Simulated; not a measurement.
Computed properties of MoP

MoP:
```cif
data_MoP
_chemical_formula_sum 'Mo1 P1'
_space_group_name_H-M_alt 'Pm-3m'
_space_group_IT_number 221
_space_group_name_Hall '-P 4 2 3'
_cell_length_a 2.97430
_cell_length_b 2.97430
_cell_length_c 2.97430
_cell_angle_alpha 90.000
_cell_angle_beta 90.000
_cell_angle_gamma 90.000
loop_
_atom_site_label
_atom_site_type_symbol
_atom_site_symmetry_multiplicity
_atom_site_Wyckoff_symbol
_atom_site_fract_x
_atom_site_fract_y
_atom_site_fract_z
_atom_site_occupancy
Mo1 Mo 1 a 0.00000 0.00000 0.00000 1
P1 P 1 b 0.50000 0.50000 0.50000 1
```

Space group Pm-3m (No. 221), CsCl type; conventional cell a = 2.9743 Å, b = 2.9743 Å, c = 2.9743 Å, α = 90.00°, β = 90.00°, γ = 90.00°.

Method: DFT-PBEsol with PAW potentials. The cell and atoms are relaxed at this level. Other levels are named where they apply.

**Cell and energy**

| Quantity | Value |
|---|---|
| Volume per atom | 13.16 Å³ |
| Density | 8.01 g/cm³ |
| Formation energy from the elements (no fitted shifts) | -0.48 eV/atom |

**Electronic structure**

| Quantity | Value |
|---|---|
| Electronic character | metallic (no gap) |
| Density of states at the Fermi level | 0.59 states/eV per atom (mean over ±0.08 eV) |
| Gap with spin–orbit coupling | none (metallic) |

**Mechanics**

| Property | Result |
|---|---|
| Bulk modulus (Birch–Murnaghan fit) | 255 GPa |
| Pressure derivative B′ | 4.5 |
| Elastic constants (relaxed ions, GPa) | C11 = 484, C12 = 141, C44 = 128 |
| Mechanical stability | stable (all eigenvalues of C positive) |
| Hill bulk and shear moduli | 255 and 144 GPa |
| Young's modulus | 364 GPa |
| Poisson's ratio | 0.26 |
| Debye temperature from the elastic constants | 595 K |

**Phonons**

| Quantity | Result |
|---|---|
| Highest zone-centre frequency | 6.41 THz |
| Zone-centre stability | no imaginary mode at Γ |

The cell is a constructed one: a structure type filled with these elements; neither database checked (COD, Materials Project) lists it. COD files the formula under space group No. 187, so this cell is another polymorph or a model. Its standing as an ambient phase is unchecked. The PBEsol relaxation kept the symmetry of its start. The run is not spin-polarised. As this level gives no gap, shear constants depend on the k-mesh and smearing (Fermi–Dirac, 0.1 eV here). As this level gives no gap, phonon frequencies hold no LO–TO term and depend on the k-mesh and smearing (Fermi–Dirac, 0.1 eV here). The references are the lowest solids computed at this level, not always the standard phases. Scalar-relativistic: spin–orbit coupling is off unless named, which matters more the heavier the elements.

Potentials: the earlier of the program's two PAW sets. The files were generated under PBE; for other functionals the program regenerates the frozen cores, and for LDA and PBEsol the local potential too.
